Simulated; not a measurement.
## Cu as a free-standing sheet: computed properties

Cu:
```
Cu
1.0
    3.96246     0.00000     0.00000
   -1.98123     3.43159     0.00000
    0.00000     0.00000    26.00000
Cu
2
Cartesian
  0.00000   2.28773  13.00000
  1.98123   1.14386  13.00000
```
Free-standing layer in the xy plane with vacuum along z and no interaction between images.

Method: plane-wave PAW PBE. Lattice and atoms are relaxed at this level; other levels are named.

**Structure**

```json
{
  "In-plane lattice": "a = 3.962 Å",
  "distance_between_the_outermost_nuclei": "0.00 Å"
}
```

**Electronic structure**

```json
{
 "electronic_character": "metallic",
 "work_function": "4.93 eV"
}
```

**Phonons**

```json
{
  "highest_zone_centre_frequency": "271 cm⁻¹",
  "Dynamical stability at Γ": "unstable, down to 69i cm⁻¹"
}
```

Space group P6/mmm (flat honeycomb-type). The layer was typed in or built on a layer type; whether it exists free-standing was not checked. It is flat by the symmetry kept. Symmetry was held in the PBE relaxation. No spin polarisation was allowed. As this level gives no gap, phonon frequencies hold no LO–TO term and depend on the k-mesh and smearing (Fermi–Dirac, 0.1 eV here).

Potentials: the later of the program's two PAW sets.
